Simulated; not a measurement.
The relaxed structure here is a generated cell of Te: the first start was made by placing the elements on the sites of a structure type, and the end was not matched to a known phase here, so it may be hypothetical. Known forms of Te include space group No. 152.

A relaxed structure of Te. The numbers are results of PBEsol (plane waves to 420 eV, PAW, scalar-relativistic), not measurements.

```
CELL_PARAMETERS angstrom
      2.24891     1.29841     1.78075
     -2.24891     1.29841     1.78075
      0.00000    -2.59681     1.78075
ATOMIC_POSITIONS crystal
  Te 0.50000 0.50000 0.50000
```

**Question.** Determine the symmetry and give the standard cell with its independent sites.

**Answer.** Space group R-3m, hexagonal axes (No. 166); a = b = 4.4978 Å, c = 5.3423 Å, α = β = 90.00°, γ = 120.00°

| atom | site | symmetry | x | y | z |
|---|---|---|---|---|---|
| Te | 3b | -3m | 0.0000 | 0.0000 | 0.5000 |

**Question.** Give the shortest distances between elements (the closest pairs, up to four, under 3.6 Å).

**Answer.** Te–Te 3.15 Å.

```json
{
  "volume_per_atom": "31.20 Å³",
  "band_gap": "no gap (metallic)",
  "Density of states at the Fermi level": "about 0.47 states/eV/atom (0.05 eV Fermi–Dirac broadening, 15×15×15 k-mesh)"
}
```

No spin polarisation in the result.

The run could not lose the symmetry of its start: the end is stationary, and may be a saddle point rather than a minimum.
